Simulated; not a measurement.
HfB2: stiffness from a series of strains

```yaml
crystal:
  lattice:
    - [3.14000, 0.00000, 0.00000]
    - [-1.57000, 2.71932, 0.00000]
    - [0.00000, 0.00000, 3.48000]
  atoms:
    - { symbol: Hf, position: [0.00000, 0.00000, 0.00000] }
    - { symbol: B, position: [0.33333, 0.66667, 0.50000] }
    - { symbol: B, position: [0.66667, 0.33333, 0.50000] }
```

Atom numbers follow the list: Hf1, B2, B3.

The cell comes from COD entry 1510711, which wasn't checked; take it as a given geometry.

No spin–orbit coupling, which matters for the heavy atoms here.

Theory: DFT, PBEsol, all-electron LAPW, scalar-relativistic.

Numerical set-up: a Γ-centred 15×15×12 k mesh, Fermi–Dirac smearing of 0.03 eV, basis error target 1 meV/atom, no spin polarisation.

The strain is applied along the Cartesian axes of the cell as listed (the other components stay zero). Fractional coordinates are held (clamped ions).

σ is the change of stress from the unstrained cell, whose pressure is -4.30 GPa (positive in compression); in σ tension is positive, so slopes are stress–strain coefficients at that pressure. In a metal the k mesh adds noise.

Only quantities that a quadratic follows smoothly over the whole series are listed; rougher ones are left out.

```tsv
εxx = εyy	σzz (GPa)	σxx (GPa)
-0.0200	-5.08	-14.27
-0.0100	-2.42	-6.82
0.0000	0.00	0.00
0.0200	4.19	11.93
```

Problem. Fit the series and read off the stiffness at zero strain.

Solution. Least-squares fits y = p0 + p1 x + p2 x² to the rows give σzz (GPa): p1 = 232, p2 = -1100; σxx (GPa): p1 = 655, p2 = -2900. So C13 + C23 = 232 GPa and C11 + C12 = 655 GPa, for these axes.

Problem. One run, at εxx = εyy = 0.0100, is withheld. Predict its row.

Solution. The fits give 2.21, 6.26; the run gave 2.19, 6.24.

Run times: 5 timed runs behind this (inputs of 3 atoms) took 43 to 78 s of wall time each (median 44 s), on one thread of Arm Neoverse V1 or Intel Xeon Platinum 8124M (Skylake/Cascade Lake). Launch command: `dft run input.yaml --threads 1 --pin off --max-ram 4096MiB --backend cpu --events-out ev --progress --plain --runs-dir out`. The hosts were shared, and the program was a development build.
